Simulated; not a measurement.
InAgSe2 (chalcopyrite)

```
InAgSe2
1.0
   -3.07503     3.07503     5.93850
    3.07503    -3.07503     5.93850
    3.07503     3.07503    -5.93850
Ag In Se
2 2 4
Direct
  0.00000   0.00000   0.00000
  0.75000   0.25000   0.50000
  0.50000   0.50000   0.00000
  0.25000   0.75000   0.50000
  0.37500   0.38176   0.50676
  0.87500   0.86824   0.49324
  0.13176   0.62500   0.00676
  0.61824   0.12500   0.99324
```

The slice is a (001) plane (indices of the conventional cell) through the point (0.875, 0.868, 0.493) (fractional), spanned by u = [101] and v = [011] in vectors of this cell: u (6.15 Å) and v (6.15 Å, at 90° to u). It covers one period; positions are fractions (u, v).

The numbers are results of r2SCAN (plane waves to 500 eV, PAW, scalar-relativistic), not measurements. k mesh 8×8×8. Inside the PAW spheres the values are not all-electron values, and peaks at nuclei hang on which shells count as valence. InAgSe2 was relaxed with its symmetry unable to fall. Relaxed InAgSe2 has the space group of a phase filed in the COD or a table of measured cells, and wasn't matched to it further.

Q: Sketch the density of the highest valence band (whole band, smooth part) on this plane as a map.

A: 
```
|..++%%**::..                  ..::**%%++|
|==++++==::                      ::==++++|
|------::..                      ..::----|
|......                              ....|
|                                        |
|              ....::::::....            |
|            ..::----------::..          |
|            ::==**++--++**==::          |
|          ..--**@@++..++@@**--..        |
|          ..--##@@++  ++@@##--..        |
|          ..::++%%**==**%%++::..        |
|            ..--==++==++==--..          |
|              ..::::::::::..            |
|                                        |
|                                        |
|......                              ....|
|----::....                      ....::--|
|++**++--..                      ..--++**|
|--**%%**::..                  ..::**%%**|
|  ++@@##--..                  ..--##@@++|
```
Scale: ten equal steps from 0.000 (start of ' ') to 0.056 (end of '@'), in the order ' .:-=+*#%@'. Values: density of the highest valence band (whole band, smooth part) in e/Å³. The map has 20 points along u (two characters each, u = 0 at the left) and 20 along v (v = 0 in the bottom row).
